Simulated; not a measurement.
**AlB2-type PaPb₂**

Level of theory: DFT, PBE, scalar-relativistic, collinear spin; plane waves to 420 eV with PAW datasets, 8×8×12 k-mesh, Gaussian smearing of 0.05 eV; PAW files: the program's generated set soft_2.

```cif
data_structure
_symmetry_space_group_name_H-M 'P6/mmm'
_symmetry_Int_Tables_number 191
_cell_length_a 5.5727
_cell_length_b 5.5727
_cell_length_c 3.1895
_cell_angle_alpha 90.000
_cell_angle_beta 90.000
_cell_angle_gamma 120.000
_cell_volume 85.78
loop_
_atom_site_label
_atom_site_type_symbol
_atom_site_symmetry_multiplicity
_atom_site_Wyckoff_symbol
_atom_site_fract_x
_atom_site_fract_y
_atom_site_fract_z
_atom_site_occupancy
Pa1 Pa 1 a 0.00000 0.00000 0.00000 1
Pb1 Pb 2 d 0.33333 0.66667 0.50000 1
```

The cell came from substitution into a structure type; no database entry of this phase was matched, which doesn't show that none exists.

Magnetic state: ferromagnetic, site spin moments Pa 1.05 μB.

Problem. Which orbitals carry the states at the Fermi level, and how many states are there?

Solution. Within 0.1 eV of it: Pa 5f 62 %, Pa 6d 22 %, Pb 6p 13 % (shares among the projected shells; no valence p shell of Pa is among them). The density of states at the Fermi level is about 5.7 states/eV per cell, averaged over 0.3 eV.

Density of states (tetrahedra, averaged over 0.4 eV; states/eV per cell of 3 atoms; energy in eV from the Fermi level; projections on Löwdin-orthogonalised atomic orbitals, summed over sites):

```csv
E,total,Pa 5f up,Pa 5f down,Pb 6p,Pa 6d up,Pa 6d down
-6.45,0.4,0.0,0.0,0.1,0.0,0.0
-6.05,0.2,0.0,0.0,0.0,0.0,0.0
-5.65,0.1,0.0,0.0,0.0,0.0,0.0
-5.25,0.1,0.0,0.0,0.0,0.0,0.0
-4.85,0.0,0.0,0.0,0.0,0.0,0.0
-4.45,0.2,0.0,0.0,0.1,0.0,0.0
-4.05,0.5,0.0,0.0,0.3,0.0,0.0
-3.65,0.9,0.0,0.0,0.6,0.1,0.0
-3.25,1.6,0.0,0.0,1.0,0.2,0.1
-2.85,2.3,0.0,0.0,1.4,0.4,0.3
-2.45,1.7,0.0,0.0,0.9,0.3,0.2
-2.05,2.1,0.1,0.1,1.1,0.4,0.2
-1.65,2.0,0.1,0.1,1.0,0.4,0.3
-1.25,1.7,0.1,0.1,0.7,0.3,0.3
-0.85,2.5,0.3,0.1,0.9,0.6,0.3
-0.45,3.6,0.9,0.2,0.9,0.8,0.5
-0.05,5.4,2.7,0.5,0.7,0.5,0.8
0.35,8.5,5.1,1.6,0.7,0.3,0.5
0.75,11.3,4.1,5.5,0.6,0.4,0.3
1.15,8.1,1.8,4.4,0.5,0.5,0.4
1.55,4.7,0.9,1.9,0.5,0.5,0.5
1.95,3.4,0.2,1.6,0.4,0.4,0.5
2.35,2.2,0.2,0.3,0.5,0.5,0.4
2.75,2.4,0.1,0.3,0.7,0.5,0.5
3.15,2.9,0.2,0.2,0.9,0.7,0.5
3.55,3.0,0.1,0.2,1.0,0.6,0.7
3.95,3.1,0.1,0.1,1.0,0.8,0.7
```

These numbers lack spin–orbit coupling. The run wasn't fully tested for a lower electronic state. Site moments are of spin, integrated over atomic spheres. The moments were started parallel, and the real magnetic order may be another.

Cost: the run behind this (3 atoms in its input, 2 SCF iterations) took 77 s on 2 threads (processor not recorded). The program was a development build.
